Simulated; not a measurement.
An input:

Input:
```yaml
crystal:
  lattice:
    - [1.55663, -4.73324, 0.0]
    - [1.55663, 4.73324, 0.0]
    - [0.0, 0.0, 3.90681]
  atoms:
    - { symbol: Mo, position: [0.639, 0.361, 0.25] }
    - { symbol: Pd, position: [0.918, 0.082, 0.25] }
    - { symbol: Mo, position: [0.361, 0.639, 0.75] }
    - { symbol: Pd, position: [0.082, 0.918, 0.75] }
kpoints:
  mp_grid: { grid: [11, 11, 9] }
basis: { xc_grid: 2 }
hamiltonian:
  xc: pbesol
  pseudopotentials: { paw: { folder: ./paw }, kind: paw }
scf:
  occupations: { method: gaussian, width: 0.1 }
relax:
  f_tol: 0.02
  max_steps: 150
  cell: {}
output: { eigenvalues: true }
```

Problem. How many symmetry operations and irreducible k-points will the run report?

Solution. 8 operations, 180 of 1089 k-points.

Problem. With a cutoff of 420 eV, how many plane waves at Γ?

Solution. 1131.

It took roughly 6 core-minutes on shared server cores.

Space group Cmcm. The start of the workflow was typed in or built on a structure type; neither database checked (COD, Materials Project) lists it. Its standing as an ambient phase is unchecked. Symmetry was held in the PBEsol relaxation; its stability against distortions is not shown here. The run is not spin-polarised.

Potentials: the earlier of the program's two PAW sets. The files were generated under PBE; for other functionals the program regenerates the frozen cores, and for LDA and PBEsol the local potential too.

The program is a plane-wave DFT code.
